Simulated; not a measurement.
Relaxed NbN (rock salt):

```
NbN
1.0
    0.00000     2.19001     2.19001
    2.19001     0.00000     2.19001
    2.19001     2.19001     0.00000
N Nb
1 1
Cartesian
  0.00000   0.00000   0.00000
  2.19001   2.19001   2.19001
```

In this cell atom 2 (Nb, nearest neighbour N at 2.190 Å; its periodic images, 3.1 Å or more away, move with it) is moved by s along Cartesian [110], unit vector (0.707, 0.707, 0.000); all other atoms and the cell stay fixed.

The numbers are results of PBEsol (plane waves to 420 eV, PAW, scalar-relativistic), not measurements. k mesh 15×15×15 (Γ-centred), Fermi-Dirac smearing 0.05 eV. Compression counts positive. With partly filled bands, energies and forces of such displacements shift with the k mesh and the smearing. F∥ is the force on the atom along that direction. NbN is run without spin polarisation. NbN was relaxed with its symmetry unable to fall. The PAW data are the program's earlier set. This is a high-temperature form of NbN.

```tsv
s (Å)	P (GPa)	F∥ (eV/Å)
-0.440	29.6	4.712
-0.352	19.3	3.583
-0.264	(withheld)	2.554
-0.176	4.9	1.570
-0.088	1.2	0.700
0.000	0.0	0.000
0.088	1.2	-0.700
0.176	4.9	-1.570
0.264	(withheld)	-2.554
0.352	19.3	-3.583
0.440	29.6	-4.712
```

Q: Complete the blanks.

A: 
- -0.264, P (GPa): 11.0
- 0.264, P (GPa): 11.0

(For displaced atoms, the force is minus the slope of the energy, and its curvature is a force constant, which sets phonon frequencies.)
